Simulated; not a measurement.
The cell whose phonons are given is a generated cell of Rh: the first start was made by placing the elements on the sites of a structure type, and the end was not matched to a known phase here, so it may be hypothetical. Known forms of Rh include space group No. 225.

Phonons of a relaxed structure of Rh by density-functional perturbation theory (low response-accuracy setting, no LO–TO term) at Γ and zone-boundary points with q components 0 or ½ of the primitive reciprocal vectors. The numbers are results of PBEsol (plane waves to 420 eV, PAW, scalar-relativistic), not measurements. Γ-centred k-mesh 18×18×18, Fermi–Dirac smearing 0.05 eV. The values are rounded to 5 cm⁻¹; in metals and narrow-gap cells they move by 10 % and more with mesh and smearing.

```
Rh
1.0
   -1.51449     1.51449     1.51449
    1.51449    -1.51449     1.51449
    1.51449     1.51449    -1.51449
Rh
1
Direct
  0.00000   0.00000   0.00000
```

Space group Im-3m (No. 229), bcc (W type).

Q: Is this structure dynamically stable at those wavevectors?

A: It is dynamically unstable: imaginary modes at N (½, 0, 0) (160i cm⁻¹).

Q: Give the phonon wavenumbers.

A: 
| q | wavenumbers (cm⁻¹; i marks imaginary) |
|---|---|
| Γ | 0 (×3) |
| N (½, 0, 0) | 160i, 125, 220 |
| H (½, ½, ½) | 180 (×3) |

Q: The atoms are displaced along the most unstable mode at N (½, 0, 0) (largest move 0.15 Å) and cell and atoms are relaxed. What results?

A: The pattern moves Rh by 1.00 (largest amplitude of each element, relative to the largest of all) and lowers the symmetry to Cmcm (No. 63) in a cell of 2 atoms. On relaxation it does not go back: it reaches P6₃/mmc (No. 194), hcp (Mg type), 0.35 eV/atom below the parent; volume -2.4 %.

Space group P6₃/mmc (No. 194); a = b = 2.687 Å, c = 4.334 Å, α = β = 90.00°, γ = 120.00°

| atom | site | symmetry | x | y | z |
|---|---|---|---|---|---|
| Rh | 2d | -6m2 | 0.6667 | 0.3333 | 0.2500 |

No spin polarisation in the result. A magnetic state may lie lower.
